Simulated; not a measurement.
Problem. GaN (rock salt, space group No. 225) is relaxed with DFT-PBEsol with PAW potentials. What lattice parameters of the conventional cell result?

Solution. a = 4.219 Å.

Problem. Is it a metal or does it have a gap at this level?

Solution. A gap of 0.54 eV, indirect.

Space group Fm-3m (rock salt). This is a known high-pressure phase of the composition, computed here at zero pressure and temperature. The cell was relaxed with PBEsol under the symmetry of its start; whether a distortion lowers the energy is not shown. Scalar-relativistic: spin–orbit coupling is off unless named, which matters more the heavier the elements.

Potentials: the later of the program's two PAW sets.
